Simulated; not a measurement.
GaCo: from a starting cell to a relaxed one

The start is a generated cell, GaCo built in the AFLOW prototype AB_hP2_187_d_a (B_h, as in WC). Cell shape, volume and atoms are optimised at zero target pressure with PBEsol (plane waves to 420 eV, PAW, scalar-relativistic). The first steps use a coarse 12×12×11 k-mesh.

Input geometry:
```yaml
crystal:
  lattice:
    - [3.09719, 0.00000, 0.00000]
    - [-1.54859, 2.68224, 0.00000]
    - [0.00000, 0.00000, 3.02270]
  atoms:
    - { symbol: Ga, position: [0.00000, 0.00000, 0.00000] }
    - { symbol: Co, position: [0.66667, 0.33333, 0.50000] }
```
Spin-polarised start, with parallel moments on Co.

Question: What pressure does the first self-consistent step give?

Answer: +6.5 GPa (positive: the cell is compressed).

Question: How much energy is released per atom?

Answer: 0.21 eV/atom.

Question: How does the volume change?

Answer: -4.0 %, from 12.56 to 12.06 Å³/atom.

Question: How do the shortest distances between atoms change?

Answer: The closest pairs of elements (up to four, under 3.6 Å), start → end: Co–Ga 2.34 → 2.44 Å; Co–Co 3.02 → 2.73 Å; Ga–Ga 3.02 → 2.73 Å.

Question: What band gap does the relaxed structure have at this level?

Answer: Zero (metallic).

Question: What magnetic moments remain?

Answer: Net 0.33 μB/atom, ferromagnetic.

Question: Give the final cell and atomic positions.

Answer: 
```cif
data_CoGa
_chemical_formula_sum 'Ga1 Co1'
_space_group_name_H-M_alt 'P-6m2'
_space_group_IT_number 187
_space_group_name_Hall 'P -6 2'
_cell_length_a 2.72907
_cell_length_b 2.72907
_cell_length_c 3.73854
_cell_angle_alpha 90.000
_cell_angle_beta 90.000
_cell_angle_gamma 120.000
loop_
_atom_site_label
_atom_site_type_symbol
_atom_site_symmetry_multiplicity
_atom_site_Wyckoff_symbol
_atom_site_fract_x
_atom_site_fract_y
_atom_site_fract_z
_atom_site_occupancy
Ga1 Ga 1 a 0.00000 0.00000 0.00000 1
Co1 Co 1 d 0.33333 0.66667 0.50000 1
```

The space group stays P-6m2 (No. 187) (the run could not lower it), with 2 atoms in the primitive magnetic cell. Final values are on a 19×19×13 k-mesh of the relaxed cell. Spin state reached: ferromagnetic (net 0.33 μB/atom), from parallel starting moments; other spin orders were not run from this start.

The run could not lose the symmetry of its start; a randomly shaken copy of 4 atoms returns to this structure.

All atoms sit on sites fixed by symmetry, so only the cell could relax.

The relaxed structure here is a generated cell of GaCo: the first start was made by placing the elements on the sites of a structure type, and the end was not matched to a known phase here, so it may be hypothetical.
